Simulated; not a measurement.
The relaxed structure here is a generated cell of Pb: the first start was made by placing the elements on the sites of a structure type, and the end was not matched to a known phase here, so it may be hypothetical. Known forms of Pb include space group No. 225.

One stationary structure of Pb. Space group Fd-3m (No. 227), diamond type. These are r2SCAN (plane waves to 500 eV, PAW, scalar-relativistic) values and carry that method's errors.

```xyz
2
Lattice="0.0000 3.4762 3.4762 3.4762 0.0000 3.4762 3.4762 3.4762 0.0000" Properties=species:S:1:pos:R:3 pbc="T T T"
Pb     0.0000     0.0000     0.0000
Pb     1.7381     1.7381     1.7381
```

* **Volume per atom**: 42.01 Å³
* **Band gap**: zero (metallic)
* **Density of states at the Fermi level**: about 0.34 states/eV/atom (0.05 eV Fermi–Dirac broadening, 12×12×12 k-mesh)
* **Shortest distances**: Pb–Pb 3.01 Å
* **k-mesh**: 12×12×12

Band energies at high-symmetry points (eV from the Fermi level; labels of this space group; no spin-orbit coupling), from −5 eV up to 2.2 eV:

```json
[
 {"point": "Γ", "energies": "-4.05 0.38 0.38 0.38"},
 {"point": "X", "energies": "-1.99 -1.99 1.02 1.02"},
 {"point": "U", "energies": "-2.72 -1.66 1.12"},
 {"point": "K", "energies": "-2.72 -1.66 1.12"},
 {"point": "L", "energies": "-0.89 -0.77 -0.77"},
 {"point": "W", "energies": "-2.43 -2.43"}
]
```

No spin polarisation in the result.

The run could not lose the symmetry of its start, so the end can be a saddle point.
